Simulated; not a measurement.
VN (rock salt, Fm-3m) at seven volumes, plane-wave PAW PBEsol, scaled uniformly. One row is withheld.

| V (Å³/atom) | P (GPa) |
|---|---|
| 7.689 | 39.77 |
| 7.942 | 24.34 |
| 8.196 | 11.20 |
| 8.449 | 0.00 |
| 8.702 | ? |
| 8.956 | -17.66 |
| 9.209 | -24.58 |

Q: Fit the shown pressures and predict the withheld one.

A: Third-order Birch–Murnaghan: P = (3/2)B₀(x^(7/2) − x^(5/2))[1 + (3/4)(B′ − 4)(x − 1)] with x = (V₀/V)^(2/3). Least squares on the six rows gives V₀ = 8.449 Å³/atom, B₀ = 343.8 GPa, B′ = 4.32. At V = 8.702, x = 0.9805 and P = -9.52 GPa. The run itself gave -9.53 GPa.

Symmetry was held in the PBEsol relaxation. The workflow began spin-polarised and lost its moments.

Potentials: the earlier of the program's two PAW sets. The files were generated under PBE; for other functionals the program regenerates the frozen cores, and for LDA and PBEsol the local potential too.
